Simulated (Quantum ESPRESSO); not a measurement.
NaBH4, space group P-42₁c (No. 114):

```xyz
12
Lattice="4.3191 0.0000 0.0000 0.0000 4.3191 0.0000 0.0000 0.0000 5.7569" Properties=species:S:1:pos:R:3 pbc="T T T"
Na     2.1596     2.1596     2.8785
Na     0.0000     0.0000     0.0000
B      2.1596     2.1596     0.0000
B      0.0000     0.0000     2.8785
H      1.1640     2.2416     5.0569
H      2.2416     3.1551     0.7000
H      3.1551     2.0775     5.0569
H      2.0775     1.1640     0.7000
H      3.3236     4.2371     3.5785
H      0.0821     3.3236     2.1784
H      0.9955     0.0821     3.5785
H      4.2371     0.9955     2.1784
```
The cell comes from the Materials Project (a computed structure). It is NaBH4 in P-42₁c; whether this form has been observed was not checked. Stability against distortions was not tested.

```
site  Wyckoff letter  site symmetry
----  --------------  -------------
Na                 a             -4
B                  b             -4
H                  e              1
```

Cores are frozen. Against all-electron runs on small test molecules, this scheme's |Vzz| missed by −3 to +1 % on H. Na had no test against all-electron runs.

**Question.** Where does symmetry force the field gradient to vanish or to be axial, and what does PBE PAW (JTH datasets; density from pw.x of a modified build of Quantum ESPRESSO, gradients reconstructed from it by a script) give?

**Answer.** 
```json
[
 {"site": "Na", "by symmetry": "axial, η = 0 (an axis of order 3 or more)", "Vzz (a.u.)": "-0.052", "η_Q": "0.00"},
 {"site": "B", "by symmetry": "axial, η = 0 (an axis of order 3 or more)", "Vzz (a.u.)": "under 0.02", "η_Q": "–"},
 {"site": "H", "by symmetry": "η is free", "Vzz (a.u.)": "0.182", "η_Q": "0.03"}
]
```
